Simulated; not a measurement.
CaO:
```
CELL_PARAMETERS angstrom
      2.88812     0.00000     0.00000
      0.00000     2.88812     0.00000
      0.00000     0.00000     2.88812
ATOMIC_POSITIONS crystal
  Ca 0.00000 0.00000 0.00000
  O  0.50000 0.50000 0.50000
```

Relaxed with PBEsol.

Q: Give the optical modes at the zone centre with their infrared activity from DFPT, the unnamed program at the PBEsol level (PAW).

A: Transverse frequencies, without the LO–TO term; a row sums one degenerate level.

```json
[
 {"ω (cm⁻¹)": "135", "degeneracy": "3", "IR ((D/Å)²/amu)": "39.51", "activity": "IR", "symmetry": "T1u"}
]
```

Q: How high does the top mode go among those that the LO–TO term moves?

A: 522 cm⁻¹ for q along x.

Space group Pm-3m (CsCl type). This is a known high-pressure phase of the composition, computed here at zero pressure and temperature. The cell was relaxed with PBEsol under the symmetry of its start. At this level the phase is dynamically unstable (imaginary phonons).

Potentials: the earlier of the program's two PAW sets. The files were generated under PBE; for other functionals the program regenerates the frozen cores, and for LDA and PBEsol the local potential too.
